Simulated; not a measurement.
Yb (fcc (Cu type)), relaxed and computed with several functionals (plane waves, PAW).

```csv
functional,a (Å)
PBEsol,[?]
r²SCAN,5.196
PBE,5.222
PBE+D3(BJ),5.089
LDA,4.915
```

Question: Some entries are withheld; supply them.

Answer: 
- PBEsol, a (Å): 5.067

With the 4f shell in the valence, where a lower state may exist: Yb, fcc (Cu type). Relaxed far from the usual cell of the phase: Yb, fcc (Cu type) with PBEsol; Yb, fcc (Cu type) with PBE+D3(BJ); Yb, fcc (Cu type) with LDA. Began spin-polarised and lost the moments: Yb, fcc (Cu type) with PBEsol; Yb, fcc (Cu type) with r²SCAN; Yb, fcc (Cu type) with PBE; Yb, fcc (Cu type) with PBE+D3(BJ); Yb, fcc (Cu type) with LDA. All cells were relaxed under the symmetry of their starts (and spin orders); stability against distortions was not tested throughout. No Hubbard U is applied. Spin–orbit coupling is left out wherever it is not named.

Potentials: the earlier of the program's two PAW sets. The files were generated under PBE; for other functionals the program regenerates the frozen cores, and for LDA and PBEsol the local potential too.

The program is a plane-wave DFT code.
